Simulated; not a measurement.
An input:

Input:
```yaml
crystal:
  lattice:
    - [3.5136295001, -5.8963440945, 0.0]
    - [3.5136295001, 5.8963440945, 0.0]
    - [0.0, 0.0, 11.9055792611]
  atoms:
    - { symbol: Ba, position: [0.5, 0.5, 0.25] }
    - { symbol: Ba, position: [0.5, 0.5, 0.75] }
    - { symbol: In, position: [0.2406765408, 0.7629403811, 0.5] }
    - { symbol: In, position: [0.7593234592, 0.2370596189, 0.5] }
    - { symbol: In, position: [0.7629403811, 0.2406765408, 0.0] }
    - { symbol: In, position: [0.2370596189, 0.7593234592, 0.0] }
    - { symbol: Te, position: [0.5, 0.0, 0.3171177686] }
    - { symbol: Te, position: [0.5, 0.0, 0.6828822314] }
    - { symbol: Te, position: [0.0, 0.5, 0.1828822314] }
    - { symbol: Te, position: [0.0, 0.5, 0.8171177686] }
    - { symbol: Te, position: [0.666416608, 0.8010232901, 0.0] }
    - { symbol: Te, position: [0.333583392, 0.1989767099, 0.0] }
    - { symbol: Te, position: [0.8010232901, 0.666416608, 0.5] }
    - { symbol: Te, position: [0.1989767099, 0.333583392, 0.5] }
kpoints:
  mp_grid: { grid: [5, 5, 3] }
  band_path:
    path:
      - [[0.0, 0.0, 0.0], [-0.5, 0.5, 0.0], [-0.3387741042, 0.6612258958, 0.0]]  # Γ-Y-C_0
      - [[0.3387741042, 0.3387741042, 0.0], [0.0, 0.0, 0.0], [0.0, 0.0, 0.5], [0.3387741042, 0.3387741042, 0.5]]  # Σ_0-Γ-Z-A_0
      - [[-0.3387741042, 0.6612258958, 0.5], [-0.5, 0.5, 0.5], [-0.5, 0.5, 0.0]]  # E_0-T-Y
      - [[0.0, 0.0, 0.0], [0.0, 0.5, 0.0], [0.0, 0.5, 0.5], [0.0, 0.0, 0.5], [-0.5, 0.5, 0.5]]  # Γ-S-R-Z-T
      - [VBM, CBM]
    npoints: 5
basis: { xc_grid: 2 }
hamiltonian:
  xc: lda
  pseudopotentials: { kind: paw }
scf:
  n_extra_bands: 28
  convergence: { dr2_threshold: 0.0000000001 }
  occupations: { method: fixed }
checkpoint: { write: static.run }
output:
  forces: true
  stress: true
  eigenvalues: true
  cutoff_correction: 700 eV
  dos:
    e_range: [-15.0, 12.0]
    de: 0.05
    nscf_kmesh: { grid: [7, 7, 4] }
    projected: { site_lists: { cell: [Ba, In, Te] } }
```

**Question.** How many symmetry operations and irreducible k-points will the run report?

**Answer.** 8 operations, 18 of 75 k-points.

**Question.** With a cutoff of 420 eV, how many plane waves at Γ?

**Answer.** 9631.

It took very roughly 11 core-minutes on shared server cores.

Space group Cccm. The workflow started from a Materials Project entry (that database holds measured and hypothetical structures alike); the Crystallography Open Database files this formula in space group No. 66, but the cells were not matched. Whether it is the stable phase at ambient conditions was not checked. The LDA relaxation kept the symmetry of its start; its stability against distortions is not shown here. Scalar-relativistic: spin–orbit coupling is off unless named, which matters more the heavier the elements.

Potentials: the later of the program's two PAW sets.

The program is a plane-wave DFT code.
